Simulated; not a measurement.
With PBEsol in a plane-wave PAW code, BP in the hexagonal phase (P6_422; B on 3c, P on 3d) relaxes to a = 3.260 Å, c = 6.940 Å. Against the elements it lies at 0.012 eV/atom, with no fitted shifts.

Electronic character: no gap, with almost no states at the Fermi level (zero-gap or semimetallic). HSE06 on the same cell gives 0.54 eV (a hybrid on a coarse mesh can open a false gap in a semimetal).

The bulk modulus is 181 GPa. The highest mode at Γ lies at 774 cm⁻¹.

The start of the workflow was typed in or built on a structure type; neither database checked (COD, Materials Project) lists it. It is not the phase usual at ambient conditions (space group No. 216). The PBEsol relaxation kept the symmetry of its start; of distortions, only those at the zone centre were tested. As this level gives no gap, phonon frequencies hold no LO–TO term and depend on the k-mesh and smearing (Fermi–Dirac, 0.1 eV here). The references are the lowest solids computed at this level, not always the standard phases.

Potentials: the earlier of the program's two PAW sets. The files were generated under PBE; for other functionals the program regenerates the frozen cores, and for LDA and PBEsol the local potential too.
